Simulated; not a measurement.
Relaxed-ion elastic tensor of TlBr (CsCl type, space group No. 221) in GPa (Voigt order), r²SCAN in a plane-wave PAW code; density 7.40 g/cm³, 31.91 Å³ per atom.

```
42.2  15.8  15.8   0.0   0.0   0.0
15.8  42.2  15.8   0.0   0.0   0.0
15.8  15.8  42.2   0.0   0.0   0.0
 0.0   0.0   0.0   8.6   0.0   0.0
 0.0   0.0   0.0   0.0   8.6   0.0
 0.0   0.0   0.0   0.0   0.0   8.6
```

### Question
Is the crystal mechanically stable?

### Answer
Yes: the smallest eigenvalue of C is 8.6 GPa.

### Question
Work out the Voigt, Reuss and Hill averages.

### Answer
K_V = 24.6, K_R = 24.6, K_H = 24.6; G_V = 10.4, G_R = 10.0, G_H = 10.2 GPa.

### Question
Give Young's modulus, Poisson's ratio, Pugh's ratio and the universal anisotropy index.

### Answer
E = 9KG/(3K + G) = 26.9 GPa; ν = 0.32; K/G = 2.41 (ductile by the Pugh limit of 1.75); A_U = 5G_V/G_R + K_V/K_R − 6 = 0.22.

### Question
Estimate the sound speeds and the Debye temperature.

### Answer
v_l = √((K + 4G/3)/ρ) = 2270 m/s, v_t = √(G/ρ) = 1170 m/s, mean 1320 m/s; Θ = (h/k)(3n/4πV)^(1/3) v_m = 123 K.

### Question
Give the Zener ratio and Young's modulus along [100], [110] and [111].

### Answer
A = 2C44/(C11 − C12) = 0.65; 1/E = S11 − 2(S11 − S12 − S44/2)Γ with Γ = 0, 1/4, 1/3 gives 33.6, 25.1, 23.1 GPa.

Space group Pm-3m (CsCl type). Symmetry was held in the r²SCAN relaxation. Spin–orbit coupling is left out wherever it is not named.

Potentials: the later of the program's two PAW sets.
